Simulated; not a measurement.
**ScAs: reading a single point**

```yaml
crystal:
  lattice:
    - [3.42770, 0.00000, 0.00000]
    - [0.00000, 3.42770, 0.00000]
    - [0.00000, 0.00000, 3.42770]
  atoms:
    - { symbol: Sc, position: [0.50000, 0.50000, 0.50000] }
    - { symbol: As, position: [0.00000, 0.00000, 0.00000] }
```

Single point with PBE, no spin polarisation. Cutoff 420 eV, PAW datasets, 10×10×10 Γ-centred k mesh, fermi-dirac filling (width 0.1 eV).

**Charges.** Bader charges in e: Sc +1.46, As -1.46. In the mean Sc gives up most and As takes most.
**Electronic structure.** It is a metal, with about 1.3 states/eV a cell as the mean within 0.25 eV of the Fermi level, mostly Sc d (66 %) and As p (28 %).
**Stress.** The pressure is -2.7 GPa (compression positive), so with the atoms held at these fractions the cell would first shrink.
**Formation energy.** -0.88 eV an atom against the elements' usual phases (free molecules for gases, crystals otherwise, with no correction for O₂ or N₂), so it is bound against them; other compounds may still compete. Relaxing would lower it.

Origin: a known structure type with other elements, at an estimated volume, so it need not be a known compound. 

Timing: the run behind this (2 atoms in its input) took 11 s of wall time on one thread (processor not recorded). The program was a development build.
